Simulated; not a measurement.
# SiGe: an elastic constant from a strain scan

These are results of DFT PBEsol, scalar-relativistic, plane waves, PAW, not measurements. Cutoff 420 eV, Γ-centred 12×12×6 k-points, Gaussian smearing of 0.03 eV. No spin polarisation. Energies are free energies at this smearing, counted from the undisturbed cell; pressure is positive in compression.

The starting cell (as given, not relaxed at this level; it stands at -0.2 GPa, and it needn't be the usual structure):

```yaml
crystal:
  lattice:
    - [3.90445, 0.00000, 0.00000]
    - [-1.95223, 3.38135, 0.00000]
    - [0.00000, 0.00000, 6.45078]
  atoms:
    - { symbol: Si, position: [0.66667, 0.33333, 0.87461] }
    - { symbol: Si, position: [0.33333, 0.66667, 0.37461] }
    - { symbol: Ge, position: [0.66667, 0.33333, 0.50039] }
    - { symbol: Ge, position: [0.33333, 0.66667, 0.00039] }
```

The cell is strained by ε times the Voigt pattern (0, 0, 0, 0, 1, 0) (xx, yy, zz, yz, xz, xy; engineering shear) with fractional coordinates fixed. The cell holds 4 atoms in V0 = 85.17 Å³. The stress column is τ = (1/V0) dE/dε, got from the stress tensor σ (compression positive) at each point as −det(1 + εP) σ : P(1 + εP)⁻¹, with P the pattern as a tensor.

| ε | ΔE (meV/atom) | τ (GPa) |
| --- | --- | --- |
| -0.0350 | 4.576 | -1.966 |
| -0.0300 | 3.363 | -1.686 |
| -0.0250 | 2.336 | -1.405 |
| -0.0200 | 1.496 | -1.124 |
| -0.0150 | 0.842 | -0.844 |
| -0.0100 | 0.375 | -0.562 |
| -0.0050 | 0.094 | -0.281 |
| 0.0000 | 0.000 | 0.000 |
| 0.0050 | 0.094 | 0.281 |
| 0.0100 | 0.375 | 0.562 |
| 0.0150 | 0.842 | 0.844 |
| 0.0200 | 1.496 | 1.124 |
| 0.0250 | 2.336 | 1.405 |
| 0.0300 | 3.363 | 1.686 |
| 0.0350 | 4.576 | 1.966 |
| 0.0400 | ? | ? |

Q: Which combination of elastic constants does this scan measure, and how large is it?

A: For small ε, τ = τ0 + Kε with K = pᵀCp, which for this pattern is C55 in the Cartesian frame shown. The parabola through τ at ε = -0.0050, 0 and 0.0050 has slope K = 56 GPa at zero. The energies per cell, E = NΔE, of the wider pair ε = ±0.0300 give K = 2[E(ε₊)/ε₊ − E(ε₋)/ε₋]/[(ε₊ − ε₋)V0] = 56 GPa, in agreement. These are clamped-ion values.

Q: Predict the withheld row at ε = 0.0400 from the harmonic law, and compare.

A: ΔE = V0(τ0 ε + Kε²/2)/N = 5.980 meV/atom and τ = 2.25 GPa. The calculation gives 5.975 meV/atom and 2.25 GPa, a miss of 0.01 meV/atom at most, so the harmonic law still holds here.

Forces appear on the atoms along this scan, and letting them relax would lower the energy and soften the response.

Timing: 9 of the runs behind this (PBEsol single point; inputs of 4 atoms) took 13 to 34 s of wall time each (median 30 s), on 1 to 2 threads of Intel Xeon Platinum 8259CL (Skylake/Cascade Lake). Launch command of the longest: `dft run input.yaml --threads 1 --pin off --max-ram 2560MiB --backend cpu --events-out ev --progress --plain --runs-dir out`. The hosts were shared, so the times are rough. The program was a development build.
